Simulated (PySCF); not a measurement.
A molecule has these computed properties:

- dipole moment (PBE/def2-TZVP, PySCF; gas phase, geometry r2SCAN-D4/def2-SVP) = 0.66 D
- mean static polarisability (PBE/def2-TZVP, PySCF; gas phase, geometry r2SCAN-D4/def2-SVP) = 70.8 bohr³
- mean static polarisability (PBE0/def2-TZVP, PySCF; gas phase, geometry PBE-D3(BJ)/def2-SVP) = 69.7 bohr³
- dipole moment (PBE0/def2-TZVP, PySCF; gas phase, geometry r2SCAN-D4/def2-SVP) = 0.69 D
- dipole moment (PBE0/def2-TZVP, PySCF; gas phase, geometry PBE-D3(BJ)/def2-SVP) = 0.68 D
- orbital gap (PBE0/def2-TZVP, PySCF; gas phase, geometry PBE-D3(BJ)/def2-SVP) = 5.12 eV
- orbital gap (PBE/def2-TZVP, PySCF; gas phase, geometry r2SCAN-D4/def2-SVP) = 3.28 eV
- highest occupied level (PBE/def2-TZVP, PySCF; gas phase, geometry r2SCAN-D4/def2-SVP) = -5.81 eV
- mean static polarisability (PBE0/def2-TZVP, PySCF; gas phase, geometry r2SCAN-D4/def2-SVP) = 68.9 bohr³

To which candidate do these values belong?
A) C2H9ClOSi2 (SMILES CCO[SiH2][SiH2]Cl)
B) C4H6Si (SMILES C1=C[SiH2]C=C1)
C) C5H4F2O (SMILES C=C=C1CC(F)(F)O1)
D) C4H4N (SMILES C1=C[N]C=C1, multiplicity 2)

B, C4H6Si (SMILES C1=C[SiH2]C=C1). The others differ: C2H9ClOSi2 (SMILES CCO[SiH2][SiH2]Cl) has orbital gap 5.03 eV (PBE/def2-TZVP, PySCF; gas phase, geometry B3LYP-D3(BJ)/def2-SVP) and highest occupied level -6.71 eV (PBE/def2-TZVP, PySCF; gas phase, geometry B3LYP-D3(BJ)/def2-SVP); C4H4N (SMILES C1=C[N]C=C1, multiplicity 2) has dipole moment 1.97 D (PBE/def2-TZVP, PySCF) and mean static polarisability 48.8 bohr³ (PBE/def2-TZVP, PySCF); C5H4F2O (SMILES C=C=C1CC(F)(F)O1) has dipole moment 2.70 D (PBE/def2-TZVP, PySCF; gas phase, geometry B3LYP-D3(BJ)/def2-SVP) and orbital gap 4.08 eV (PBE/def2-TZVP, PySCF; gas phase, geometry B3LYP-D3(BJ)/def2-SVP).
